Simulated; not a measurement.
NbAgO₃:
```yaml
crystal:
  lattice:
    - [3.94989, 0.00000, 0.00000]
    - [0.00000, 3.94989, 0.00000]
    - [0.00000, 0.00000, 3.94989]
  atoms:
    - { symbol: Nb, position: [0.00000, 0.00000, 0.00000] }
    - { symbol: Ag, position: [0.50000, 0.50000, 0.50000] }
    - { symbol: O, position: [0.50000, 0.00000, 0.00000] }
    - { symbol: O, position: [0.00000, 0.50000, 0.00000] }
    - { symbol: O, position: [0.00000, 0.00000, 0.50000] }
```

Cartesian axes are those of the cell as given.

**Question.** Give the high-frequency dielectric tensor and the Born effective charge tensors of the independent atoms from DFPT, PBEsol (plane waves, PAW).

**Answer.** 
ε∞:
```
7.89  0.00  0.00
0.00  7.89  0.00
0.00  0.00  7.89
```
Z* of atom 1 (Nb), rows: field, columns: displacement, in e:
```
9.77  0.00  0.00
0.00  9.77  0.00
0.00  0.00  9.77
```
Z* of atom 2 (Ag), rows: field, columns: displacement, in e:
```
1.58  0.00  0.00
0.00  1.58  0.00
0.00  0.00  1.58
```
Z* of atom 3 (O), rows: field, columns: displacement, in e:
```
-7.63   0.00   0.00
 0.00  -1.86   0.00
 0.00   0.00  -1.86
```

Space group Pm-3m (cubic perovskite). The first step of the workflow began from a Materials Project structure, measured or hypothetical; the Crystallography Open Database copy checked does not list it. COD files the formula under space group No. 57, so this cell is another polymorph or a model. Its standing as an ambient phase is unchecked. Symmetry was held in the PBEsol relaxation. At this level the phase is dynamically unstable (imaginary phonons). No spin polarisation was allowed. Scalar-relativistic: spin–orbit coupling is off unless named, which matters more the heavier the elements.

Potentials: the later of the program's two PAW sets.
